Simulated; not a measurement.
A generated cell, in the space group of a known form (sites not compared), of BN: F-43m (No. 216), cF8, zinc blende type; a = b = c = 3.6057 Å, α = β = γ = 90.00°; N 4a (0.000, 0.000, 0.000); B 4c (0.250, 0.250, 0.250). All values below come from PBEsol (plane waves to 420 eV, PAW, scalar-relativistic). Element references, the lowest calculated here: B (R-3m), N (Pa-3); gases are represented by their molecular solids.

Problem. What is the computed formation energy of this F-43m form of BN from the elements (PBEsol)?

Solution. -1.34 eV/atom.

A lower structure of this composition may exist.

Static energies, no anion corrections, no zero-point energy. Values are rounded to 0.01 eV/atom. Not shown to be the ambient phase of their composition (a lower form may be missing, and a cell relaxed within its start's symmetry can be a saddle point): BN (F-43m). The compounds carry no spin polarisation.
